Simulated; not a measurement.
Monolayer Ta$_{2}$C (1T M2X-type, P-3m1 in the vacuum cell, 3 atoms) is relaxed with DFT-r²SCAN+D4 with PAW potentials. What in-plane lattice and thickness result?

a = 3.070 Å; 2.43 Å between the outermost nuclei.

Electronic character: metallic. Work function: 4.87 eV. Gap with spin–orbit coupling: none. Bader charges: Ta +1.03, C -2.06 e.

The layer was typed in or built on a layer type; whether it exists free-standing was not checked. The cell was relaxed with r²SCAN+D4 under the symmetry of its start; whether a distortion lowers the energy is not shown. The workflow began spin-polarised and lost its moments. Scalar-relativistic: spin–orbit coupling is off unless named, which matters more the heavier the elements.

Potentials: the later of the program's two PAW sets.
